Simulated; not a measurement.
The cell is COD entry 1527406, as deposited and not checked against the literature; nothing was relaxed.

An input for CmBi: DFT, PBEsol, all-electron LAPW, scalar-relativistic.

```yaml
crystal:
  lattice:
    - [0.0, 3.164, 3.164]
    - [3.164, 0.0, 3.164]
    - [3.164, 3.164, 0.0]
  atoms:
    - { symbol: Cm, position: [0.5, 0.5, 0.5], spin: 7.0 }
    - { symbol: Bi, position: [0.0, 0.0, 0.0] }
magnetization:
  spin_polarized: true
kpoints:
  mp_grid: { grid: [9, 9, 9] }
  band_path:
    path:
      - [0.0, 0.0, 0.0]
      - [0.5, 0.0, 0.5]
      - [0.625, 0.25, 0.625]
      - [0.375, 0.375, 0.75]
      - [0.0, 0.0, 0.0]
      - [0.5, 0.5, 0.5]
      - [0.5, 0.25, 0.75]
      - [0.5, 0.0, 0.5]
    npoints: 5
scf:
  occupations: { method: fermi_dirac, width: 0.05 }
hamiltonian:
  xc: pbesol
  pseudopotentials: { kind: all_electron, lapw: { basis_error: 0.00025 } }
output:
  forces: true
  stress: true
  eigenvalues: true
```

The results part of the log:

```
SCF 1 converged in 11 iterations: F = -1434335.443699 eV  dr2 = 1.24e-10
NSCF: frozen V_eff on 36 k-points
SCF converged after 11 iterations
Magnetization: 6.9697 μB (38.9849 up, 32.0151 down)
Absolute magnetization: 7.1010 μB (∫|ρ↑−ρ↓|)
Spin contamination: 0.0368 ħ² per cell (⟨S²⟩ above its minimum at these occupations)
Per-site moments (μB) at R_I (Å): [(6.880810440939612, 1.6337358314042898), (-0.059168073774493735, 1.5302641214484358)]
Free energy (F): -1434335.443699 eV
Harris-Foulkes:  -1434335.443699 eV  (|F-HF|=1.40e-9)
Internal energy: -1434335.440635 eV  (E = F + TS)
E sigma→0 (E₀):  -1434335.442167 eV
Entropy (-TS):   -0.003064 eV (-1.532 meV/atom)
Fermi energy:    17.053204 eV
--- Per-component energies (eV) ---
  E_band       = -4797.868338
  E_kinetic    = 1723046.350138
  E_xc         = -24455.602919
  E_electrostatic = -3132926.187854  (all electrons and nuclei)
  E_smearing   = -0.003064  (= −TS)
  E_closure    = 0.000000  (closes the sum)
  E_atoms      = -1434317.645057  (free atoms, spherical and without spin; not in F)
  Σ components = -1434335.443699   (vs F -1434335.443699, Δ=0.00e0)
  Basis errors (estimates in eV, not in F): energy 8.3e-5 per atom: plane waves 7.0e-5 (3.9e-5 summed), levels above the bands 2.2e-75, relativity 1.6e-8, radial functions 1.3e-5, core shells 1.1e-7; eigenvalues (radial functions only) 5.0e-7; not estimated: angular momenta, meshes, grids; target (lapw.basis_error) 2.5e-4; muffin-tin radii Bi 1.530 Å, Cm 1.634 Å
--- Forces (eV/Å), atoms counted from 1 ---
  atom   1  Cm    -0.00000000     0.00000000     0.00000000
  atom   2  Bi    -0.00000000     0.00000000    -0.00000000
  max |Σ_I F_I| component: 3.29e-30 eV/Å
--- Stress (GPa, compression-positive) ---
        0.208044      -0.000000       0.000000
       -0.000000       0.208044       0.000000
        0.000000       0.000000       0.208044
  P = ⅓ Tr σ = 0.2080 GPa (2.080 kbar)
--- Band table (eV; the first three rows and the last of 70) ---
  k-point 0 ↑: bands = ["-225.5963", "-225.5963", "-225.5963", "-135.3162", "-130.4552", "-130.4552", "-130.4552", "-130.4537", "-130.4537", "-130.4537", "-130.4518", "-99.7967", "-99.7967", "-99.7967", "-99.7624", "-99.7624", "-73.5161", "-73.5161", "-73.5161", "-35.0247", "-4.9811", "-4.9811", "-4.9405", "-4.9405", "-4.9405", "-4.9175", "-4.9175", "-4.9175", "5.6173", "13.6634", "13.6634", "13.6634", "13.8335", "13.9683", "13.9683", "13.9683", "17.8905", "17.8905", "17.8905", "18.3911", "18.3911", "18.3911", "18.8201", "18.8564", "18.8564", "23.2406", "28.7998"]
  k-point 1 ↑: bands = ["-225.5963", "-225.5963", "-225.5963", "-135.3162", "-130.4552", "-130.4552", "-130.4552", "-130.4537", "-130.4537", "-130.4537", "-130.4518", "-99.7967", "-99.7967", "-99.7967", "-99.7624", "-99.7624", "-73.5161", "-73.5161", "-73.5161", "-35.0245", "-5.1180", "-5.1180", "-4.9965", "-4.9180", "-4.9180", "-4.8813", "-4.7990", "-4.7990", "5.7499", "13.6216", "13.6799", "13.6799", "13.8415", "13.9555", "13.9555", "13.9690", "16.5564", "17.2134", "17.2134", "18.1979", "18.1979", "18.2041", "20.0864", "20.0864", "20.5154", "23.6650", "27.2328"]
  k-point 2 ↑: bands = ["-225.5963", "-225.5963", "-225.5963", "-135.3162", "-130.4552", "-130.4552", "-130.4552", "-130.4537", "-130.4537", "-130.4537", "-130.4518", "-99.7967", "-99.7967", "-99.7967", "-99.7624", "-99.7624", "-73.5161", "-73.5161", "-73.5161", "-35.0239", "-5.2531", "-5.2531", "-5.0752", "-4.9144", "-4.9144", "-4.8517", "-4.6572", "-4.6572", "6.1111", "13.4548", "13.7313", "13.7313", "13.8620", "13.9259", "13.9259", "13.9708", "15.0581", "16.2122", "16.2122", "18.3631", "18.6159", "18.6159", "21.6845", "21.6845", "22.3106", "24.3892", "25.8550"]
  k-point 34 ↓: bands = ["-222.3612", "-222.3612", "-222.3612", "-135.3177", "-130.4571", "-130.4571", "-130.4571", "-130.4554", "-130.4554", "-130.4554", "-130.4533", "-95.9199", "-95.9199", "-95.9199", "-95.9129", "-95.9129", "-73.5177", "-73.5177", "-73.5177", "-31.3484", "-5.0338", "-4.9925", "-4.9300", "-4.9256", "-4.9142", "-2.3952", "-2.3689", "-2.2669", "6.8004", "14.3522", "15.2248", "15.2298", "17.4789", "17.5261", "17.6202", "17.6218", "17.7101", "17.7516", "17.8765", "20.0528", "20.1708", "21.0353", "22.1197", "22.5202", "24.7855", "26.5491", "26.7967"]
```

Run time: the run behind this (2 atoms in its input) took 81 s of wall time on one thread (processor not recorded). The program was a development build.
